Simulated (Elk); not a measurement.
## Momentum density of Cu3Rh (I4/mmm)

```xyz
4
Lattice="-1.8374 1.8374 3.6006 1.8374 -1.8374 3.6006 1.8374 1.8374 -3.6006" Properties=species:S:1:pos:R:3 pbc="T T T"
Cu    0.0000    1.8374    1.8003
Cu    1.8374    0.0000    1.8003
Cu    0.0000    0.0000    3.6006
Rh    0.0000    0.0000    0.0000
```

Level of theory, where no other is named: PBEsol, all-electron APW+lo in Elk 11.2.3 with local patches, scalar-relativistic. k mesh 10×10×10, Fermi-Dirac smearing of 0.054 eV, RKmax 7.5. Cell and positions are as listed in the database, not relaxed. This phase needn't be the one found at ambient conditions.

The momentum density of the 68 electrons in bands (cores left out) is summed up to 8 bohr⁻¹ and integrated over planes: J(p) = ∬ ρ(p) d²p⊥, in electrons a cell per bohr⁻¹, impulse approximation, no correlation correction.

What are the directional profiles (Cartesian directions)?

```
p (bohr⁻¹)    J[x]    J[z]
      0.00  17.355  17.547
      0.25  17.199  17.211
      0.50  15.896  15.809
      0.75  13.868  13.837
      1.00  12.105  12.145
      1.25  10.461  10.426
      1.50   8.900   8.866
      1.75   7.580   7.630
      2.00   6.298   6.300
      2.25   5.128   5.122
      2.50   4.195   4.175
      2.75   3.436   3.462
      3.00   2.785   2.784
      3.25   2.239   2.236
      3.50   1.830   1.826
      3.75   1.487   1.494
      4.00   1.199   1.196
```

How many electrons have |p| along the first direction under 4 bohr⁻¹?

Twice the area under J[x] is 61.34 (the cutoff trims the planes, and the coarse grid in p adds an error of a per cent or so) of 68; the rest lies at higher momentum, in the tails that orthogonality to the cores and any tightly bound shells give, or beyond the cutoff.

Keep in mind: this read-out of Elk was held against a second program or published values on a few crystals only; momentum cutoff trims the tails of tight shells; anisotropy of a metal carries mesh noise.

The Elk run behind this (4 atoms in its input, one SCF iteration) took 8.5 min of wall time on 2 threads of Intel Xeon Platinum 8259CL (Skylake/Cascade Lake). Launch command: `OMP_NUM_THREADS=2 elk`. The host was shared with other jobs.
